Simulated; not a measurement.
AlP:
```
AlP
1.0
    0.00000     2.71687     2.71687
    2.71687     0.00000     2.71687
    2.71687     2.71687     0.00000
P Al
1 1
Direct
  0.75000   0.75000   0.75000
  0.00000   0.00000   0.00000
```

Cartesian axes are those of the cell as given.

Question: Give the high-frequency dielectric tensor and the Born effective charge tensors of the independent atoms from DFPT, plane-wave PAW LDA.

Answer: 
ε∞:
```
8.33  0.00  0.00
0.00  8.33  0.00
0.00  0.00  8.33
```
Z* of atom 1 (P), rows: field, columns: displacement, in e:
```
-2.22   0.00   0.00
 0.00  -2.22   0.00
 0.00   0.00  -2.22
```
Z* of atom 2 (Al), rows: field, columns: displacement, in e:
```
2.22  0.00  0.00
0.00  2.22  0.00
0.00  0.00  2.22
```

Space group F-43m (zinc blende). The cell was relaxed with LDA under the symmetry of its start; phonons on a q-mesh show no instability.

Potentials: the later of the program's two PAW sets.
